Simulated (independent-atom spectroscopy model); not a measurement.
Simulated ion backscattering from a thin film (Rutherford cross sections with L'Ecuyer screening, mean atomic weights, no energy loss or resonances); ideal resolution, and atoms about as light as the ion give no peak. Conditions: 0.1 MeV ¹H ions, scattering angle 150°.

Q: Which composition gives this spectrum?

```tsv
energy (keV)	relative intensity
93.0	24.1
95.4	100.0
```

In this model the signal per atom, relative to the largest, is 0.481 for the peak at 93.0, 1.00 for the peak at 95.4.

A. Cr₃Br
B. CrBr₂
C. Cr₂Br
D. Cr₃Br₂

A: B. Assignments: 93.0 Cr, 95.4 Br. Intensity over signal per atom gives Cr 24.1/0.481 ≈ 50, Br 100.0/1.00 ≈ 100, in the ratio 1 : 2.
